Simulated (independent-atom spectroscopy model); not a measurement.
Simulated ion backscattering from a thin film (Rutherford cross sections with L'Ecuyer screening, mean atomic weights, no energy loss or resonances); ideal resolution, and atoms about as light as the ion give no peak. Conditions: 3 MeV ⁷Li ions, scattering angle 170°.

Task: Which composition gives this spectrum?

| energy (keV) | relative intensity |
| --- | --- |
| 463 | 3.1 |
| 1460 | 3.1 |
| 1606 | 3.9 |
| 2578 | 100.0 |

In this model the signal per atom, relative to the largest, is 0.00781 for the peak at 463, 0.0628 for the peak at 1460, 0.0779 for the peak at 1606, 1.00 for the peak at 2578.

A. K₂ScW₄O₁₀
B. KScW₂O₈
C. K₂Sc₃W₂O₉
D. K₂ScW₄O₁₆

Result: B. Assignments: 463 O, 1460 K, 1606 Sc, 2578 W. Intensity over signal per atom gives O 3.1/0.00781 ≈ 400, K 3.1/0.0628 ≈ 50, Sc 3.9/0.0779 ≈ 50, W 100.0/1.00 ≈ 100, in the ratio 8 : 1 : 1 : 2.
